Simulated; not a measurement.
**Understanding LiAt (space group P6_3mc, from a cell of LiI) from first principles**

The computed numbers are results of PBEsol, scalar-relativistic (no spin polarisation) in a plane-wave PAW code at 600 eV, Γ-centred 6×6×4 mesh, 0.05 eV Gaussian smearing; PAW files: the program's generated set soft_2.

The cell came from substitution into a structure type; whether the compound takes it is for experiment to say.

The relaxed structure (symmetry read at 0.01 Å). Symmetry: P6_3mc, No. 186, hexagonal system. The conventional cell has a = 4.655 Å, b = 4.655 Å, c = 7.473 Å, α = 90.00°, β = 90.00°, γ = 120.00°. At (site symmetry 3m) is surrounded by 4 Li at 2.83 to 2.84 Å. Li (site symmetry 3m) has 4 At at 2.83 to 2.84 Å as nearest neighbours. (Neighbours are counted to 15 % beyond the shortest distance.)

Results at this level of theory:

* Volume: 35.06 Å³/atom
* Band gap: 3.07 eV
* Smallest direct gap: 3.07 eV
* Formation energy from the elements (0 K, uncorrected): -1.00 eV/atom
* Bulk modulus (Birch–Murnaghan): 14.4 GPa
* Pressure derivative B0′: 4.4
* Shear modulus (Hill): 3.6 GPa
* Young's modulus: 9.9 GPa
* Poisson's ratio: 0.39
* Elastically stable: yes

Q: Should it be a metal or an insulator?

A: Formal charges At⁻, Li⁺ balance and leave closed shells on every ion, so a band insulator is expected, and the gap is 3.07 eV.

It is direct, 3.07 eV. Within 0.6 eV of the edges the projected states are 100 % At 6p at the top of the valence band and 75 % Li 2s at the bottom of the conduction band. Crossing the gap moves an electron from the anion's filled p shell to the metal's empty orbitals, as in ionic insulators.

Q: How stiff is it, in energy terms?

A: B0·V0 = 14.4 GPa × 35.06 Å³ = 3.15 eV/atom sets the scale: near the minimum ΔE ≈ ½ B0 V0 x², with x = V/V0 − 1, and a pressure of 0.14 GPa squeezes the volume by about 1 %. At the ends of the curve: x = −4.0 % predicts 2.5 meV/atom and the run gives 2.7; x = +4.0 % predicts 2.5 meV/atom and the run gives 2.3. The curve is steeper than the parabola on the compressed side and flatter on the expanded side: the bulk modulus rises with pressure.

Q: Which Debye temperature follows from the elastic moduli?

A: K = 14.4 GPa and G = 3.6 GPa (Hill). With a density of 5.138 g/cm³ (mean mass 108.5 u, 35.06 Å³/atom), K = 14.39 and G = 3.58 GPa from the unrounded constants, v_l = √((K + 4G/3)/ρ) = 1930 m/s and v_t = √(G/ρ) = 840 m/s. The mean [(1/v_l³ + 2/v_t³)/3]^(−1/3) is 940 m/s, and θ_D = (ħ/k_B)(6π²/V)^(1/3) v_m ≈ 86 K, with V the volume an atom.

Semilocal functionals underestimate band gaps, commonly by a third or more. These numbers lack spin–orbit coupling. The cutoff lies a little under the one recommended for one of the datasets.

Wall-clock times with 4 atoms in the input, where recorded: PBEsol fixed-volume relaxation (4 runs), 13 to 16 s each on 4 threads of Arm Neoverse N1; PBEsol single point, 58 s on 4 threads of Arm Neoverse N1; PBEsol elastic-constant run, 70 s on 4 threads (processor not recorded). The times give a sense of scale, and aren't a controlled comparison. Some hosts were shared, and the program was a development build.
